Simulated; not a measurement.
H4C7BrN: reading a single point

```yaml
crystal:
  lattice:
    - [4.61434, 4.17150, -0.01022]
    - [4.71435, -4.28231, -0.06450]
    - [0.11726, -0.02679, -4.00363]
  atoms:
    - { symbol: Br, position: [0.10099, 0.10664, 0.58905] }
    - { symbol: N, position: [0.42268, 0.42173, 0.79682] }
    - { symbol: C, position: [0.66584, 0.66308, 0.05805] }
    - { symbol: C, position: [0.59381, 0.87557, 0.14492] }
    - { symbol: C, position: [0.86725, 0.58989, 0.14664] }
    - { symbol: H, position: [0.44726, 0.92742, 0.06672] }
    - { symbol: H, position: [0.92616, 0.44593, 0.07155] }
    - { symbol: C, position: [0.71598, 0.00837, 0.30839] }
    - { symbol: C, position: [0.00843, 0.71854, 0.30203] }
    - { symbol: H, position: [0.66355, 0.16396, 0.35744] }
    - { symbol: H, position: [0.16262, 0.65026, 0.34973] }
    - { symbol: C, position: [0.92105, 0.92602, 0.38943] }
    - { symbol: C, position: [0.53116, 0.53585, 0.89480] }
```

Level: r2SCAN, no spin polarisation; 500 eV; 3×3×5 (shifted by 0, 0.5, 0.5 steps) mesh; fermi-dirac occupations (width 0.1 eV); the program, fixed geometry.

**Forces.** The largest is on H6: 4.22 eV/Å, components (-1.68, -3.71, 1.12). It makes 176° with the line to a nearest neighbour, C4 at 0.99 Å, pointing away from it.
**Stress.** The pressure is 5.8 GPa (compression positive), so with the atoms held at these fractions the cell would first expand; the forces are large, so a full relaxation may end otherwise. The principal stresses 0.5, 2.1, 14.8 GPa differ, so its shape would change too.
**Formation energy.** 0.16 eV an atom against the elements' usual phases (free molecules for gases, crystals otherwise, with no correction for O₂ or N₂), so at this geometry it isn't bound against them. Relaxing would lower it.
**Electronic structure.** The gap on the k mesh is 3.49 eV; the mesh may miss the band edges, so the true gap of this level can be smaller.

Origin: a strained cell with displaced atoms, so it need not be a known compound. Caveats: an odd or shifted mesh can miss the band edges, so this level's true gap may be smaller; atoms or cell far from equilibrium.

The run behind this (13 atoms in its input) took 3.5 min (wall time) on 2 threads (processor not recorded). The program was a development build.
